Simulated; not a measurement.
Kick test of a cell of Ca2TiO4

The structure comes from a generated guess, relaxed at this level; another structure or a mixture of phases may lie lower.

All numbers below come from DFT PBE, scalar-relativistic, plane waves, PAW. Plane waves to 420 eV, a k mesh through Γ of 4×4×8 on the computed 7-atom cell and Gaussian smearing (0.02 eV); no spin polarisation.

The cell below (7 atoms, space group Cmmm (No. 65)) is relaxed within its symmetry.

```xyz
7
Lattice="3.4476 -4.5969 0.0000 3.4476 4.5969 0.0000 0.0000 0.0000 3.1599" Properties=species:S:1:pos:R:3 pbc="T T T"
Ca    1.7238   -2.2985    1.5800
Ca    1.7238    2.2985    1.5800
Ti    0.0000    0.0000    0.0000
O     5.6037    0.0000    1.5800
O     1.2914    0.0000    1.5800
O     3.4476   -2.6344    0.0000
O     3.4476    2.6344    0.0000
```

For the test it was strained at random (σ = 1.5 % a component), the atoms were moved at random (σ = 0.05 Å), and all was relaxed again on a coarse 4×4×4 mesh (in the run’s order of axes) with 0.10 eV smearing, with no symmetry imposed.

Q: Is the structure stable against such a distortion?

A: It doesn't return. The energy falls by 18 meV/atom on that mesh, the volume changes by 2.5 %, and the end has space group Cmm2 (No. 35) at a loose tolerance. Relaxed again on a 4×4×8 mesh with 0.02 eV smearing, the new structure lies 17 meV/atom below the first (mesh in the axes of the run's cell; the cell below is made exact in the group named). Space group Cmm2 (No. 35), orthorhombic, a = 6.851 Å, b = 9.205 Å, c = 3.256 Å. Around Ca lie 6 O at 2.34–2.40 Å, 2 Ti at 3.19 Å, 4 Ca at 3.26–3.43 Å and 2 Ti at 3.41 Å; Ti has 2 O at 1.84 Å, 2 O at 1.96 Å, 2 O at 2.40 Å, 4 Ca at 3.19 Å, 2 Ti at 3.26 Å and 4 Ca at 3.41 Å; O on its first site has 1 Ti at 1.84 Å, 2 Ca at 2.34 Å and 1 Ti at 2.40 Å; O on its second site is surrounded by 1 Ti at 1.96 Å and 4 Ca at 2.37–2.40 Å.

```yaml
crystal:
  lattice:
    - [3.42568, -4.60239, 0.00000]
    - [3.42568, 4.60239, 0.00000]
    - [0.00000, 0.00000, 3.25577]
  atoms:
    - { symbol: Ca, position: [0.00000, 0.50000, 0.49476] }
    - { symbol: Ca, position: [0.50000, 0.00000, 0.49476] }
    - { symbol: Ti, position: [0.00000, 0.00000, 0.92669] }
    - { symbol: O, position: [0.80445, 0.80445, 0.53977] }
    - { symbol: O, position: [0.19555, 0.19555, 0.53977] }
    - { symbol: O, position: [0.21145, 0.78855, 0.00171] }
    - { symbol: O, position: [0.78855, 0.21145, 0.00171] }
```

Wall time of the runs with 7 atoms in the input, where recorded: PBE single point, 2.4 s; PBE cell relaxation (3 runs), 17 to 40 s each. They ran on one thread of Intel Xeon 6975P-C (Granite Rapids). Launch command: `dft run input.yaml --threads 1 --pin off --max-ram 2560MiB --backend cpu --events-out ev --progress --plain --runs-dir out`. This isn't a like-for-like benchmark. The hosts were shared with other jobs. The program was a development build.
